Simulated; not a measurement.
Data:

TaCo:
```cif
data_CoTa
_chemical_formula_sum 'Ta1 Co1'
_space_group_name_H-M_alt 'P 1'
_space_group_IT_number 1
_cell_length_a 3.07081
_cell_length_b 3.07081
_cell_length_c 3.07081
_cell_angle_alpha 90.000
_cell_angle_beta 90.000
_cell_angle_gamma 90.000
loop_
_space_group_symop_operation_xyz
  'x, y, z'
loop_
_atom_site_label
_atom_site_type_symbol
_atom_site_fract_x
_atom_site_fract_y
_atom_site_fract_z
_atom_site_occupancy
Ta1 Ta 0.00000 0.00000 0.00000 1
Co1 Co 0.50000 0.50000 0.50000 1
```
The run is spin-polarised.

This is the r²SCAN-relaxed structure.

Problem. All from r²SCAN in a plane-wave PAW code, unless another level is named. Predict the magnetic order.

Solution. ferromagnetic.

Problem. Next, the Bader charges?

Solution. Ta +0.86, Co -0.86 e.

Space group Pm-3m (CsCl type). The first step of the workflow began from a Materials Project structure, measured or hypothetical; the Crystallography Open Database copy checked does not list it. With Ta and Co taken as one species the cell has the higher symmetry Im-3m, so it may be an ordered model of a mixed-site phase. Its standing as an ambient phase is unchecked. Symmetry was held in the r²SCAN relaxation; its stability against distortions is not shown here. The final state is ferromagnetic, chosen from 4 collinear starts compared on coarse meshes (ties went to the first, and starts can fall back to one state), not a proven ground state. Other orbital occupations within this spin state were not tried. For itinerant 3d metals, meta-GGAs of the SCAN family and hybrids are commonly reported to give too large moments. Spin–orbit coupling is left out wherever it is not named.

Potentials: the later of the program's two PAW sets.
